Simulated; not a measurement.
An input:

Input:
```yaml
crystal:
  lattice:
    - [8.0732938039, 0.0, 0.0]
    - [-4.0366469019, 6.9916775264, 0.0]
    - [0.0, 0.0, 6.0562259101]
  atoms:
    - { symbol: Sr, position: [0.0, 0.6399385438, 0.5] }
    - { symbol: Sr, position: [0.6399385438, 0.0, 0.5] }
    - { symbol: Sr, position: [0.3600614562, 0.3600614562, 0.5] }
    - { symbol: Sr, position: [0.0, 0.3049035779, 0.0] }
    - { symbol: Sr, position: [0.3049035779, 0.0, 0.0] }
    - { symbol: Sr, position: [0.6950964221, 0.6950964221, 0.0] }
    - { symbol: P, position: [0.6666666667, 0.3333333333, 0.1907450995] }
    - { symbol: P, position: [0.6666666667, 0.3333333333, 0.8092549005] }
    - { symbol: P, position: [0.3333333333, 0.6666666667, 0.1907450995] }
    - { symbol: P, position: [0.3333333333, 0.6666666667, 0.8092549005] }
    - { symbol: P, position: [0.0, 0.0, 0.6858064569] }
    - { symbol: P, position: [0.0, 0.0, 0.3141935431] }
kpoints:
  mp_grid: { grid: [4, 4, 5] }
hamiltonian:
  xc: r2scan
  pseudopotentials: { kind: paw }
scf:
  occupations: { method: gaussian, width: 0.01 }
relax:
  f_tol: 0.01
  max_steps: 60
  cell: { stress_tol: 0.008 }
output: { eigenvalues: true }
```

**Question.** How many symmetry operations and irreducible k-points will the run report?

**Answer.** 12 operations, 12 of 80 k-points.

**Question.** With a cutoff of 500 eV, how many plane waves at Γ?

**Answer.** 8741.

It took around 2.6 core-minutes (rough) on shared server cores.

Space group P-62m. The first step of the workflow began from a Materials Project structure, measured or hypothetical; the Crystallography Open Database files this formula in space group No. 189, but the cells were not matched. Whether it is the stable phase at ambient conditions was not checked. The r²SCAN relaxation kept the symmetry of its start; its stability against distortions is not shown here.

Potentials: the later of the program's two PAW sets.

The program is a plane-wave DFT code.
